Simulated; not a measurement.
With r²SCAN+D4 in a plane-wave PAW code, PbS in the orthorhombic phase (Pnma; Pb on 4c, S on 4c) relaxes to a = 12.016 Å, b = 4.206 Å, c = 4.351 Å. Pb has 3 nearest neighbours from 2.76 Å (trigonal pyramidal); S has 3 nearest neighbours from 2.76 Å (trigonal pyramidal). Against the elements it lies at -0.67 eV/atom, with no fitted shifts.

It is gapped at this level: 1.49 eV (smallest direct gap 1.49 eV). The screened hybrid HSE06 puts the gap at 1.74 eV. Gap from r²SCAN+D4 with spin–orbit coupling: 1.08 eV. The electron mass is 0.19, 0.21, 0.82 mₑ (principal values). The hole mass is 0.28, 0.36, 1.1 mₑ (principal values).

Bader charges are Pb +1.03, S -1.03 e.

The workflow started from a Materials Project entry (that database holds measured and hypothetical structures alike); the Crystallography Open Database copy checked does not list it. It is not the phase usual at ambient conditions (space group No. 225). The cell was relaxed with r²SCAN+D4 under the symmetry of its start; its stability against distortions is not shown here. The references are the lowest solids computed at this level, not always the standard phases. Scalar-relativistic: spin–orbit coupling is off unless named, which matters more the heavier the elements.

Potentials: the later of the program's two PAW sets.
